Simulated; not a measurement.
Relaxed-ion elastic tensor of TiPbO3 (cubic perovskite, Pm-3m) in GPa (Voigt order), DFT-LDA with PAW potentials; density 8.59 g/cm³, 11.72 Å³ per atom.

```csv
,1,2,3,4,5,6
1,348,135,135,0.0,0.0,0.0
2,135,348,135,0.0,0.0,0.0
3,135,135,348,0.0,0.0,0.0
4,0.0,0.0,0.0,105,0.0,0.0
5,0.0,0.0,0.0,0.0,105,0.0
6,0.0,0.0,0.0,0.0,0.0,105
```

Task: Is the crystal mechanically stable?

Result: Yes: the smallest eigenvalue of C is 105 GPa.

Task: Work out the Voigt, Reuss and Hill averages.

Result: K_V = 206, K_R = 206, K_H = 206; G_V = 106, G_R = 105, G_H = 105 GPa.

Task: Give Young's modulus, Poisson's ratio, Pugh's ratio and the universal anisotropy index.

Result: E = 9KG/(3K + G) = 270 GPa; ν = 0.28; K/G = 1.95 (ductile by the Pugh limit of 1.75); A_U = 5G_V/G_R + K_V/K_R − 6 = 0.00.

Task: Estimate the sound speeds and the Debye temperature.

Result: v_l = √((K + 4G/3)/ρ) = 6350 m/s, v_t = √(G/ρ) = 3510 m/s, mean 3910 m/s; Θ = (h/k)(3n/4πV)^(1/3) v_m = 512 K.

Task: Give the Zener ratio and Young's modulus along [100], [110] and [111].

Result: A = 2C44/(C11 − C12) = 0.99; 1/E = S11 − 2(S11 − S12 − S44/2)Γ with Γ = 0, 1/4, 1/3 gives 272, 270, 269 GPa.

This is a known high-temperature phase of the composition, computed here at zero pressure and temperature. The cell was relaxed with LDA under the symmetry of its start. At this level the phase is dynamically unstable (imaginary phonons). The run is not spin-polarised. Scalar-relativistic: spin–orbit coupling is off unless named, which matters more the heavier the elements.

Potentials: the earlier of the program's two PAW sets. The files were generated under PBE; for other functionals the program regenerates the frozen cores, and for LDA and PBEsol the local potential too.
